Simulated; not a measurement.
The relaxed structure here is a generated cell of Ni: the first start was made by a random draw of sites in a space group, and the end was not matched to a known phase here, so it may be hypothetical. Known forms of Ni include space group No. 225.

The end point of a relaxation of Ni. Space group P6/mmm (No. 191), AFLOW prototype A_hP1_191_a (A_f, as in Sn). Calculation: PBEsol (plane waves to 420 eV, PAW, scalar-relativistic).

```cif
data_Ni
_chemical_formula_sum 'Ni1'
_space_group_name_H-M_alt 'P 1'
_space_group_IT_number 1
_cell_length_a 2.37163
_cell_length_b 2.37163
_cell_length_c 2.30743
_cell_angle_alpha 90.000
_cell_angle_beta 90.000
_cell_angle_gamma 120.000
loop_
_space_group_symop_operation_xyz
  'x, y, z'
loop_
_atom_site_label
_atom_site_type_symbol
_atom_site_fract_x
_atom_site_fract_y
_atom_site_fract_z
_atom_site_occupancy
Ni1 Ni 0.00000 0.00000 0.00000 1
```

```yaml
volume_per_atom: 11.24 Å³
band_gap: no gap (metallic)
Density of states at the Fermi level: about 1.9 states/eV/atom (0.05 eV Fermi–Dirac broadening, 22×22×20 k-mesh)
magnetic_moment: net 0.46 μB/atom, ferromagnetic
shortest_distances: Ni–Ni 2.31 Å
k-mesh: 22×22×20
```

Spin state reached: ferromagnetic (net 0.46 μB/atom), from parallel starting moments; other spin orders were not run from this start.

The run could not lower the symmetry of its start; a shaken copy of this end point relaxes with PBEsol to Fm-3m (No. 225), 0.45 eV/atom lower.
